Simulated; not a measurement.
**Does relaxation matter for the field gradients of BaNaSbSe3?**

Start: a refined structure from the COD, atoms as given.

Space group P2_1/c (No. 14); a = 6.2910, b = 14.8000, c = 8.0720 Å, β = 105.48°.

| site | Wyckoff | site symmetry | x | y | z |
| --- | --- | --- | --- | --- | --- |
| Na | 4e | 1 | 0.7439 | 0.2854 | 0.0750 |
| Ba | 4e | 1 | 0.1734 | 0.4194 | 0.7778 |
| Sb | 4e | 1 | 0.3757 | 0.4031 | 0.3390 |
| Se13 | 4e | 1 | 0.2584 | 0.2811 | 0.1091 |
| Se17 | 4e | 1 | 0.2047 | 0.6179 | 0.6065 |
| Se21 | 4e | 1 | 0.3022 | 0.5437 | 0.1432 |

One atom of each set is listed.

All values are calculated (DFT, PBE, plane waves and PAW, scalar-relativistic, 420 eV cutoff, Γ-centred 5×2×4 k-points, Fermi–Dirac smearing 0.02 eV), not measured.

The largest force at the start is 0.41 eV/Å. Relaxing the ions at fixed cell moves them by 0.064 Å at most (atom 16, Se) and 0.041 Å rms. End positions:

Na (0.7479, 0.2855, 0.0745)
Ba (0.1745, 0.4203, 0.7799)
Sb (0.3772, 0.4010, 0.3386)
Se13 (0.2601, 0.2781, 0.1038)
Se17 (0.1958, 0.6190, 0.6053)
Se21 (0.3016, 0.5446, 0.1434)

| site | moved (Å) | first shell before | first shell after | V_zz before (10²¹ V/m²) | η before |
| --- | --- | --- | --- | --- | --- |
| Na | 0.027 | 5 Se at 2.88–3.17 Å | 5 Se at 2.88–3.17 Å | -1.00 | 0.87 |
| Ba | 0.021 | 7 Se at 3.23–3.41 Å | 7 Se at 3.23–3.40 Å | -2.23 | 0.20 |
| Sb | 0.034 | 3 Se at 2.55–2.58 Å | 3 Se at 2.59–2.62 Å | -20.5 | 0.20 |
| Se13 | 0.064 | 1 Sb at 2.55 Å, 2 Na at 3.14–3.17 Å; also 2 Ba at 3.30–3.37 Å, 1 Sb at 3.69 Å | 1 Sb at 2.59 Å, 2 Na at 3.14–3.17 Å; also 2 Ba at 3.29–3.37 Å, 1 Sb at 3.60 Å | 32.3 | 0.14 |
| Se17 | 0.057 | 1 Sb at 2.58 Å, 2 Na at 2.88–2.94 Å; also 2 Ba at 3.28–3.41 Å | 1 Sb at 2.62 Å, 2 Na at 2.88–2.93 Å; also 2 Ba at 3.28–3.40 Å | 32.0 | 0.14 |
| Se21 | 0.015 | 1 Sb at 2.58 Å, 1 Na at 3.05 Å; also 2 Ba at 3.23–3.27 Å | 1 Sb at 2.61 Å, 1 Na at 3.04 Å, 2 Ba at 3.23–3.26 Å; also 1 Ba at 3.37 Å | 32.1 | 0.09 |

(1) What are V_zz and η after the relaxation?

Results:

(1) 

| site | V_zz after | η after | change of V_zz |
| --- | --- | --- | --- |
| Na | -1.00 | 0.83 | 0.00 |
| Ba | -2.45 | 0.18 | -0.22 |
| Sb | -19.18 | 0.23 | +1.36 |
| Se13 | 33.5 | 0.15 | +1.17 |
| Se17 | 33.0 | 0.13 | +0.99 |
| Se21 | 32.5 | 0.08 | +0.38 |

The largest change of V_zz is on Sb, from -20.5 to -19.18. In per cent, |V_zz| changes by 0 on Na, +10 on Ba, -7 on Sb, +1 to +4 on Se (all sites that start above 0.5).

Without spin–orbit coupling (the program notes it for Ba and Sb) the gradients can shift by some per cent, and by up to a factor of two, as the program warns. With these PAW files V_zz is typically within 2 to 3 % of all-electron values, but misses above 10 % occur on Sb.

Cost: of two timed runs behind this (inputs of 24 atoms), the shorter took 65 s of wall time and the longer 2.5 min, on 4 threads of Intel Xeon Platinum 8488C (Sapphire Rapids). Launch command: `dft run input.yaml --threads 4 --pin off --max-ram 8192MiB --backend cpu --events-out ev --progress --plain --runs-dir out`. The hosts were shared with other jobs. The program was a development build.
